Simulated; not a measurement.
Each is relaxed and computed with r²SCAN in a plane-wave PAW code. Which is the only one with a gap?
A) YZnSi, P-6m2 (Y on 1a, Zn on 1d, Si on 1f)
B) ZnSnN2, Pna2_1 (Zn on 4a, Sn on 4a, N on 4a, N on 4a)
C) La2Zn6Ge3, P-62m (La on 2c, Zn on 3g, Zn on 3f, Ge on 3g)
D) SiSnPt5, P4/mmm (Si on 1b, Sn on 1c, Pt on 4i, Pt on 1a)

B, ZnSnN2, Pna2_1 (Zn on 4a, Sn on 4a, N on 4a, N on 4a). ZnSnN2: gap 0.53 eV (direct); La2Zn6Ge3: metal; YZnSi: metal; SiSnPt5: metal. Standing as an ambient phase not checked: La2Zn6Ge3, P-62m (La on 2c, Zn on 3g, Zn on 3f, Ge on 3g); YZnSi, P-6m2 (Y on 1a, Zn on 1d, Si on 1f); SiSnPt5, P4/mmm (Si on 1b, Sn on 1c, Pt on 4i, Pt on 1a). Perhaps ordered models of mixed-site phases: YZnSi, P-6m2 (Y on 1a, Zn on 1d, Si on 1f). All cells were relaxed under the symmetry of their starts (and spin orders); stability against distortions was not tested throughout. Rows with no word on spin ran without spin polarisation. Spin–orbit coupling is left out wherever it is not named.

Potentials: the later of the program's two PAW sets.
